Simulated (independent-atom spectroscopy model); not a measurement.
# X-ray fluorescence of Ni₂SbTe

Material: Ni₂SbTe, density 8.593 g/cm³ (from a DFT-relaxed cell). Calculated with the Sherman equation for a thick sample under monochromatic light: primary fluorescence only, ideal detector. Only a fixed set of main lines is modelled (Kα, Kβ; from Sc Lℓ, Lη, Lα, Lβ1-4,6,15, Lγ1-3; from Gd Mα and Mβ, which are rough), and Siegbahn partners within 80 eV are merged at their weighted mean. Lines under 1 keV or 0.3 % are left out.

Input settings:

```yaml
task: "xrf"
elements: ["Ni", "Sb", "Te"]
counts: [2, 1, 1]
density: 8.593   # g/cm^3
photon_energy: 8.048   # keV
incidence_angle: 90   # deg
take_off_angle: 30   # deg
```

Conditions: 8.048 keV photons, incidence 90°, take-off 30° from the surface.

```
energy (keV)  assignment  relative intensity  depth (μm)
       3.188       Sb Lℓ                 2.7        0.86
       3.335       Te Lℓ                 2.9        0.95
       3.437       Sb Lη                 1.2         1.0
       3.604    Sb Lα1,2                91.8         1.1
       3.606       Te Lη                 1.4         1.1
       3.768    Te Lα1,2               100.0         1.2
       3.844      Sb Lβ1                55.2         1.3
       3.915    Sb Lβ3,4                22.1         1.3
       3.980      Sb Lβ6                0.87         1.4
       4.029      Te Lβ1                62.3         1.4
       4.101   Sb Lβ2,15                15.0         1.4
       4.101    Te Lβ3,4                25.6         1.4
       4.173      Te Lβ6                0.65         1.0
       4.302   Te Lβ2,15                11.6         1.1
       4.349      Sb Lγ1                 4.5        0.81
       4.572      Te Lγ1                 4.8        0.79
       4.600    Sb Lγ2,3                 2.7        0.80
       4.829    Te Lγ2,3                 2.8        0.75
```

The depth is the 1/e sampling depth of each line in this geometry.

Question: How do the shares of the listed intensity compare with the atomic fractions?

Answer: Te: 52.0 % of the intensity, 25.0 % of the atoms; Sb: 48.0 % of the intensity, 25.0 % of the atoms. Excitation, fluorescence yield and absorption in the matrix differ from line to line. No peak is listed for Ni (not excited, outside the range or under the cut).
